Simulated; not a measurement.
PbS (rock salt). The slice is one period of a {100} plane (indices of the conventional cell) through atoms, with edges u (4.25 Å) and v (4.25 Å, at 90° to u); positions are given as fractions (u, v). Atoms: Pb at (0.50, 0.50); S at (0.00, 0.00).

Level of theory: PBE (plane waves to 420 eV, PAW, scalar-relativistic). k mesh 10×10×10. These are valence fields of a PAW run, semicore shells included where kept as valence: close to a nucleus they are smooth pseudo fields. PbS was relaxed with its symmetry unable to fall. Spin-orbit coupling is left out, though Pb is heavy. The PAW data are the program's earlier set. The relaxation of PbS began in Pnma and ended in this group.

```
|12689975321100000000011235799862|
|56899864321100000000011234689986|
|88999764321000000000001234679998|
|99998653211000000000001123568999|
|99876532211000000000001122356789|
|77665332110000000000000112335667|
|55443221110000000000000111223445|
|33332211100011111111100011122333|
|22221111001111111111111001111222|
|11111100011112222222111100011111|
|11100000011122223222211100000011|
|00000000111222333332221110000000|
|00000000112223333333222110000000|
|00000000112233222223322110000000|
|00000000112233211123322110000000|
|00000000112333211123332110000000|
|00000000112233211123322110000000|
|00000000112233222223322110000000|
|00000000112223333333222110000000|
|00000000111222333332221110000000|
|11100000011122223222211100000011|
|11111100011112222222111100011111|
|22221111001111111111111001111222|
|33332211100011111111100011122333|
|55443221110000000000000111223445|
|77665332110000000000000112335667|
|99876532211000000000001122356789|
|99998653211000000000001123568999|
|88999764321000000000001234679998|
|56899864321100000000011234689986|
|12689975321100000000011235799862|
|01589975321100000000011235799851|
```
Scale: ten equal steps from 0.002 (start of '0') to 0.254 (end of '9'), in the order '0123456789'. Values: density of the highest valence band (whole band, smooth part) in e/Å³. The map has 32 points along u (one character each, u = 0 at the left) and 32 along v (v = 0 in the bottom row). 

### Question
Around which element is the density of the highest valence band (whole band, smooth part) largest on this plane?

### Answer
S. Mean over a disc round each atom, of radius 0.45 times the shortest bond: S 0.134, Pb 0.050 e/Å³.
